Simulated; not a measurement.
Relaxed LiTaO3 (LiNbO3 type, space group R3c):

```
CELL_PARAMETERS angstrom
      2.59549     1.49851     4.63811
     -2.59549     1.49851     4.63811
      0.00000    -2.99701     4.63811
ATOMIC_POSITIONS crystal
  Li 0.70591 0.70591 0.70591
  Li 0.20591 0.20591 0.20591
  Ta 0.98792 0.98792 0.98792
  Ta 0.48792 0.48792 0.48792
  O  0.62570 0.86899 0.26119
  O  0.86899 0.26119 0.62570
  O  0.26119 0.62570 0.86899
  O  0.76119 0.36899 0.12570
  O  0.36899 0.12570 0.76119
  O  0.12570 0.76119 0.36899
```

The atoms are displaced by Q × the pattern below (from a DFPT mode at Γ, largest move 1; Q in Å), at fixed cell.

```csv
atom,x,y,z
Li1,0.000,0.000,-0.004
Li2,0.000,0.000,0.004
Ta3,0.000,0.000,-0.026
Ta4,0.000,0.000,0.026
O5,0.105,0.795,0.597
O6,0.636,-0.488,0.597
O7,-0.741,-0.307,0.597
O8,0.636,0.488,-0.597
O9,0.105,-0.795,-0.597
O10,-0.741,0.307,-0.597
```

All values below come from PBE (plane waves to 420 eV, PAW, scalar-relativistic). k mesh 8×8×8 (Γ-centred), Fermi-Dirac smearing 0.05 eV. Energies are smeared free energies. Left out: 2 of 13 points, with atoms too close for the PAW data. LiTaO3 is run without spin polarisation. LiTaO3 was relaxed with its symmetry unable to fall. Spin-orbit coupling is left out, though Ta is heavy. The PAW data are the program's earlier set. The zero of ΔE is the undisplaced structure.

| Q (Å) | ΔE (eV/cell) |
|---|---|
| -0.150 | 3.205 |
| -0.090 | 1.134 |
| -0.030 | 0.125 |
| 0.030 | 0.125 |
| 0.090 | 1.134 |
| 0.150 | 3.205 |

Q: Which DFPT wavenumber at Γ belongs to this mode?
A. 270 cm⁻¹
B. 574 cm⁻¹
C. 134 cm⁻¹
D. 885 cm⁻¹

A: D, 885 cm⁻¹. The curvature of the scan gives 885 cm⁻¹

(A displaced cell: forces are minus the slopes of the energy, force constants its curvatures, and phonons follow from these.)
